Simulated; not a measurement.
**Y₁₀Al₃Ru: a ladder of calculations**

Cell of run 1: a measured structure from the Crystallography Open Database (COD), taken as it stands.

Space group P6_3/mmc (No. 194); a = 9.5888, c = 9.5942 Å, γ = 120.00°.

| site | Wyckoff | site symmetry | x | y | z |
| --- | --- | --- | --- | --- | --- |
| Y1 | 12k | .m. | 0.2078 | 0.4157 | 0.0591 |
| Y13 | 6h | mm2 | 0.5405 | 0.0809 | 0.2500 |
| Y19 | 2a | -3m. | 0.0000 | 0.0000 | 0.0000 |
| Al | 6h | mm2 | 0.2257 | 0.1128 | 0.2500 |
| Ru | 2c | -6m2 | 0.3333 | 0.6667 | 0.2500 |

One atom of each set is listed.

Relaxed positions (PBE, cell held):

Y1 (0.2075, 0.4149, 0.0595)
Y13 (0.5405, 0.0810, 0.2500)
Y19 (0.0000, 0.0000, 0.0000)
Al (0.2257, 0.1128, 0.2500)
Ru (0.3333, 0.6667, 0.2500)

All runs are DFT with the program (plane waves and PAW, scalar-relativistic unless spin–orbit coupling is named, Γ-centred meshes, Fermi–Dirac smearing where given) in this cell.

Run 1: PBE, atoms as given; 420 eV, 4×4×4 k-points, smearing 0.05 eV.
Run 2: PBE, atoms relaxed; 420 eV, 4×4×4 k-points, smearing 0.05 eV.
Run 3: r2SCAN, at the relaxed atoms; 500 eV, 4×4×4 k-points, smearing 0.05 eV.
Run 4: PBE, at the relaxed atoms; 550 eV, 4×4×4 k-points, smearing 0.05 eV.

| run | Y13 V_zz (η) | Y19 V_zz (η) | Ru V_zz (η) |
| --- | --- | --- | --- |
| 1 | 1.61 (0.20) | -3.56 (0.00) | 8.04 (0.00) |
| 2 | ? | ? | ? |
| 3 | 1.70 (0.01) | -3.89 (0.00) | 10.25 (0.00) |
| 4 | 1.60 (0.25) | -3.60 (0.00) | 7.94 (0.00) |

V_zz in 10²¹ V/m²; 3 of the 5 sets of like atoms are followed.

**Question.** Estimate the row of run 2.

**Answer.** Y13: 1.60 (0.25); Y19: -3.59 (0.00); Ru: 7.94 (0.00). It lies nearest to run 4, from whose tensors on these sites it differs by 0.00 at most (largest principal value of the difference). Taken one at a time, the functional (r2SCAN with its higher cutoff) moves the tensors on these sites by up to 2.31 (largest principal value of the change, on Ru), the positions of the atoms (as given or relaxed) by 0.10 (Ru), the cutoff by 0.00.

Without spin–orbit coupling (the program notes it for Ru and Y) the gradients can shift by some per cent, and by up to a factor of two, as the program warns. With these PAW files V_zz is typically within 2 to 3 % of all-electron values, but misses above 10 % occur on Ru. In runs 1, 2, 3, 4 there is no gap above 0.1 eV, so the gradients can move by 10 % or more with the k-mesh.

Run times: 4 timed runs behind this (inputs of 28 atoms) needed 88 s to 3 min of wall time each, on 2 threads of Arm Neoverse V1. Launch command: `dft run input.yaml --threads 2 --pin off --max-ram 5120MiB --backend cpu --events-out ev --progress --plain --runs-dir out`. The hosts were shared, and the program was a development build.
